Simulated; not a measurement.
Ga3P: a first pass over candidate cells

Computed with an electronic-structure code, DFT PBE, scalar-relativistic, plane waves, PAW. Each cell gets a short relaxation within its symmetry: 420 eV, a coarse mesh through Γ, smearing of 0.2 eV, at most 16 steps to 0.08 eV/Å and 0.8 GPa. No spin polarisation. Energies are free energies per atom, good to about 0.1 eV/atom between metallic cells, end volumes are rough, and groups of ends are read at 0.1 Å.

The candidates are structure types from databases with the species swapped, cells proposed by chemical analogy and random cells on Wyckoff sites, with guessed sizes.

```tsv
#	made from	sites	V start (Å³/atom)
1	random sites (I4/mmm)	Ga 4d, 2a; P 2b	21.9
2	random sites (P3m1)	Ga 1b, 1a, 1a; P 1b	18.9
3	KHg3 cell (Pm-3m)	Ga 3c; P 1a	19.4
4	random sites (P6_3/mmc)	Ga 2b, 4f; P 2a	19.5
5	random sites (Fm-3m)	Ga 8c, 4a; P 4b	20.4
6	random sites (P4/mmm)	Ga 2g, 1b; P 1a	22.3
7	proposed by analogy (P6_3/mmc)	Ga 2b, 4f; P 2c	18.0
8	random sites (P-6m2)	Ga 3k; P 1a	22.9
9	CdAg3 cell (R-3m)	Ga 6c, 3b; P 3a	16.1
10	random sites (R-3m)	Ga 9d; P 3a	22.4
11	random sites (P-1)	Ga 1b, 1a, 1h; P 1g	18.7
12	random sites (Amm2)	Ga 4e, 2a; P 2b	20.1
13	random sites (P6/mmm)	Ga 3g; P 1a	23.2
14	AgTe3 cell (R3m)	Ga 9b; P 3a	17.3
15	proposed by analogy (P-4m2)	Ga 2g, 1c; P 1a	21.1
16	random sites (Cmmm)	Ga 2c, 4j; P 2b	18.3
17	Cu3Sn cell (P6_3/mmc)	Ga 6h; P 2c	16.0
18	proposed by analogy (P3m1)	Ga 1a, 1b, 1c, 1a, 1b, 1c; P 1b, 1a	18.0
19	Be3Pd cell (I4/mmm)	Ga 4d, 2b; P 2a	20.5
20	random sites (P6/mmm)	Ga 2c, 1a; P 1b	20.4
21	Sb3Au cell (Im-3m)	Ga 6b; P 2a	19.3
22	random sites (P-1)	Ga 1f, 1h, 1c; P 1a	18.3
23	Mg3Cd cell (P-6m2)	Ga 1a, 2h; P 1b	22.2
24	proposed by analogy (Fm-3m)	Ga 4b, 8c; P 4a	18.0
25	proposed by analogy (Pnma)	Ga 4c, 8d; P 4c	18.0
26	random sites (P4mm)	Ga 1a, 2c; P 1b	18.8
27	random sites (P4/mmm)	Ga 2g, 1c; P 1d	22.0
28	LaF3 cell (P6_3/mmc)	Ga 2b, 4f; P 2c	15.8
```

Question: Which candidates end lowest after the short relaxation, and how do the others rank?

Answer: The lowest end has space group P-4m2 (No. 115) and 22.7 Å³/atom; only candidate 15 reaches it. The lowest start before relaxing, candidate 15, is that one. 2 other ends lie within 0.1 eV/atom of it, so the top isn't resolved yet.

| # | E start (eV/atom) | E end (eV/atom) | end group | V end (Å³/atom) | finished | same end as |
| --- | --- | --- | --- | --- | --- | --- |
| 15 | 0.14 | 0.00 | P-4m2 | 22.7 | yes | - |
| 18 | 0.24 | 0.03 | P3m1 | 20.7 | yes | - |
| 25 | 0.27 | 0.06 | Pnma | 18.9 | yes | - |
| 4 | 0.53 | 0.10 | P6_3/mmc | 20.1 | yes | - |
| 22 | 0.56 | 0.14 | P-1 | 17.9 | stopped early | - |
| 26 | 0.28 | 0.20 | P4mm | 19.1 | yes | - |
| 17 | 0.39 | 0.21 | P6_3/mmc | 18.2 | yes | - |
| 6 | 3.13 | 0.22 | P4/mmm | 19.1 | yes | - |
| 24 | 0.23 | 0.23 | Fm-3m | 18.0 | yes | - |
| 1 | 0.38 | 0.23 | Fm-3m | 18.0 | yes | 24 |
| 5 | 0.27 | 0.23 | Fm-3m | 17.8 | yes | 24 |
| 14 | 0.25 | 0.23 | R-3m | 18.7 | yes | - |
| 21 | 0.24 | 0.23 | Im-3m | 18.7 | yes | - |
| 27 | 1.04 | 0.24 | P4/mmm | 18.8 | yes | - |
| 2 | 2.24 | 0.25 | P-6m2 | 22.5 | yes | - |
| 19 | 0.29 | 0.26 | I4/mmm | 18.3 | yes | - |
| 9 | 0.39 | 0.27 | R-3m | 18.7 | yes | - |
| 3 | 0.29 | 0.29 | Pm-3m | 18.7 | yes | - |
| 23 | 0.43 | 0.30 | P-6m2 | 18.3 | yes | - |
| 13 | 2.16 | 0.30 | P6/mmm | 18.6 | yes | - |
| 7 | 0.39 | 0.34 | P6_3/mmc | 20.1 | yes | - |
| 28 | 0.53 | 0.34 | P6_3/mmc | 19.8 | yes | 7 |
| 8 | 1.64 | 0.38 | P6/mmm | 18.8 | yes | - |
| 10 | 0.83 | 0.45 | R-3m | 25.4 | yes | - |
| 11 | 2.86 | 0.45 | P-1 | 25.4 | stopped early | - |
| 12 | 4.26 | 0.52 | P6/mmm | 26.7 | yes | - |
| 16 | 2.52 | 0.53 | Cmmm | 24.7 | yes | - |
| 20 | 0.89 | 0.55 | P6/mmm | 24.5 | yes | - |

Energies count from the lowest end; groups are read at 0.1 Å. Cells stopped early, at the step cap or the time limit, are upper bounds. Ends are matched loosely, so a merged end can be a slightly distorted copy, and ends listed apart can be strained forms of one structure.

The runs shown took about 11 CPU minutes on Intel(R) Xeon(R) 6975P-C (Granite Rapids), a shared host. Some structure types and database cells were kept out of the candidates from the start, so a known form may be missing.
